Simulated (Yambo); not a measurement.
```
MoSe2
1.0
    3.28337     0.00000     0.00000
   -1.64169     2.84349     0.00000
    0.00000     0.00000    16.30000
Se Mo
2 1
Direct
  0.33333   0.66667   0.89724
  0.33333   0.66667   0.10276
  0.66667   0.33333   0.00000
```

Response from Yambo on norm-conserving PBE (stringent potentials; Quantum ESPRESSO, 104 Ry, scalar-relativistic) bands: 24×24×1 mesh, 59 bands, 2 Ry local-field block, 0.2 eV broadening.

Problem. Give the static in-plane polarisability without and with local fields.

Solution. 
```
field along  α(0), independent particles (Å)  α(0), RPA with local fields (Å)  screening length 2πα (Å)
-----------  -------------------------------  -------------------------------  ------------------------
x                                       8.35                             7.91                      49.7
```
Electronic (clamped-ion) response only. PBE gaps are usually too small, which raises these values. Convergence of the RPA response with its 24×24×1 mesh was not tested.

Spin-orbit coupling is not included.

Geometry relaxed with PBE+D3(BJ).
